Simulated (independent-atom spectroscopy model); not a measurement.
**Er₂CoTe₂S₂O₁₄: ion backscattering**

Material: Er₂CoTe₂S₂O₁₄, density 5.344 g/cm³ (from a DFT-relaxed cell). Simulated ion backscattering from a thin film (Rutherford cross sections with L'Ecuyer screening, mean atomic weights, no energy loss or resonances); ideal resolution, and atoms about as light as the ion give no peak.

Conditions: 1 MeV ⁴He ions, scattering angle 120°.

| energy (keV) | assignment | relative intensity | kinematic factor | cross section (b/sr) |
| --- | --- | --- | --- | --- |
| 464 | O | 9.2 | 0.4635 | 0.547 |
| 686 | S | 5.6 | 0.6861 | 2.31 |
| 815 | Co | 8.0 | 0.8154 | 6.63 |
| 910 | Te | 58.9 | 0.9102 | 24.4 |
| 931 | Er | 100.0 | 0.9307 | 41.4 |
